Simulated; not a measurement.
## Ca$_{4}$Sb$_{2}$O, first-principles data

Ca$_{4}$Sb$_{2}$O:
```yaml
crystal:
  lattice:
    - [-2.31991, 2.31991, 8.06177]
    - [2.31991, -2.31991, 8.06177]
    - [2.31991, 2.31991, -8.06177]
  atoms:
    - { symbol: Ca, position: [0.66485, 0.66485, 0.00000] }
    - { symbol: Ca, position: [0.33515, 0.33515, 0.00000] }
    - { symbol: Ca, position: [0.00000, 0.50000, 0.50000] }
    - { symbol: Ca, position: [0.50000, 0.00000, 0.50000] }
    - { symbol: Sb, position: [0.86052, 0.86052, 0.00000] }
    - { symbol: Sb, position: [0.13948, 0.13948, 0.00000] }
    - { symbol: O, position: [0.50000, 0.50000, 0.00000] }
```

Space group I4/mmm (No. 139); conventional cell a = b = 4.6398 Å, c = 16.1235 Å, α = β = γ = 90.00°.

Method: DFT-PBEsol with PAW potentials. The cell and atoms are relaxed at this level. Other levels are named where they apply.

### Cell and energy

- Volume per atom: 24.79 Å³
- Density: 4.02 g/cm³
- Formation energy from the elements (no fitted shifts): -1674 meV/atom

### Electronic structure

- Band gap = 0.81 eV (indirect)
- Valence-band maximum = at Γ
- Conduction-band minimum = at M
- Smallest direct gap on the standard path = 1.10 eV
- Electron effective mass = 0.15, 0.15, 1.1 mₑ (principal values)
- Electron effective mass with spin–orbit coupling = 0.14, 0.14, 1.1 mₑ (principal values)
- Hole effective mass, band 1 of 2 at the edge = 0.58 along x, 0.76 along z (mₑ)
- Hole effective mass, band 2 of 2 at the edge = 0.10 along x, 0.76 along z (mₑ)
- Hole effective mass with spin–orbit coupling = 0.16, 0.18, 0.72 mₑ (principal values)
- HSE06 gap on the PBEsol cell = 1.51 eV
- Gap with spin–orbit coupling = 0.63 eV

### Mechanics

* **Bulk modulus (Birch–Murnaghan fit)**: 53.3 GPa
* **Pressure derivative B′**: 4.2
* **Elastic constants (relaxed ions, GPa)**: C11 = 111, C12 = 26.3, C13 = 28.3, C33 = 94.9, C44 = 28.6, C66 = 44.5
* **Mechanical stability**: stable (all eigenvalues of C positive)
* **Hill bulk and shear moduli**: 53.5 and 35.3 GPa
* **Young's modulus**: 86.7 GPa
* **Poisson's ratio**: 0.23
* **Debye temperature from the elastic constants**: 335 K

### Dielectric response

* **Electronic dielectric constant ε∞ (DFPT)**: 9.63 (xx = yy), 8.51 (zz)
* **Born charges (a third of the trace)**: Ca +2.26 to +2.40, Sb -3.04, O -3.23 e

### Charges

- Bader charges: Ca +1.32 to +1.36, Sb -1.93, O -1.49 e

The workflow started from a Materials Project entry (that database holds measured and hypothetical structures alike); the Crystallography Open Database files this formula in space group No. 139, but the cells were not matched. Its standing as an ambient phase is unchecked. The PBEsol relaxation kept the symmetry of its start; whether a distortion lowers the energy is not shown. The references are the lowest solids computed at this level, not always the standard phases (solids in place of the gases). Spin–orbit coupling is left out wherever it is not named.

Potentials: the later of the program's two PAW sets.
